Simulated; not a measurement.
YGe:
```
YGe
1.0
    2.14871    -5.37959     0.00000
    2.14871     5.37959     0.00000
    0.00000     0.00000     3.96391
Y Ge
2 2
Cartesian
  2.14871   3.89100   2.97293
  2.14871  -3.89100   0.99098
  2.14871   0.91527   2.97293
  2.14871  -0.91527   0.99098
```

Relaxed with PBE. Special points in fractions of this cell's reciprocal vectors: Γ (0.000, 0.000, 0.000); Y (-0.500, 0.500, 0.000); C0 (-0.290, 0.710, 0.000); Σ0 (0.290, 0.290, 0.000); Z (0.000, 0.000, 0.500); A0 (0.290, 0.290, 0.500); E0 (-0.290, 0.710, 0.500); T (-0.500, 0.500, 0.500); S (0.000, 0.500, 0.000); R (0.000, 0.500, 0.500).

Problem. List the band energies nearest the Fermi level at these points for DFT-PBE with PAW potentials.

Solution. In eV from the Fermi level; about four levels below and three above (degenerate sets whole), none deeper than 8.9 eV; points with the same levels are listed once.

| k | below | above |
|---|---|---|
| Γ | -2.84 -1.92 -1.21 -0.94 | 0.30 0.53 1.40 |
| Y | -1.63 -1.47 -0.84 -0.77 | 1.30 1.85 1.87 |
| C0 | -4.37 -2.36 -2.14 -2.02 | 0.31 0.77 0.92 |
| Z | -1.97 -1.97 -1.10 -1.10 | 2.70 2.70 3.67 3.67 |
| A0 | -2.07 -2.07 -0.25 -0.25 | 2.11 2.11 3.70 3.70 |
| T | -1.57 -1.57 -0.13 -0.13 | 1.88 1.88 2.38 2.38 |
| S | -4.27 -3.02 -2.13 -1.94 | 0.12 1.07 1.42 |
| R | -2.17 -2.17 -0.56 -0.56 | 3.07 3.07 3.24 3.24 |

Space group Cmcm. The first step of the workflow began from a Materials Project structure, measured or hypothetical; the Crystallography Open Database copy checked does not list it. Its standing as an ambient phase is unchecked. The PBE relaxation kept the symmetry of its start; its stability against distortions is not shown here. No spin polarisation was allowed. Scalar-relativistic: spin–orbit coupling is off unless named, which matters more the heavier the elements.

Potentials: the earlier of the program's two PAW sets.
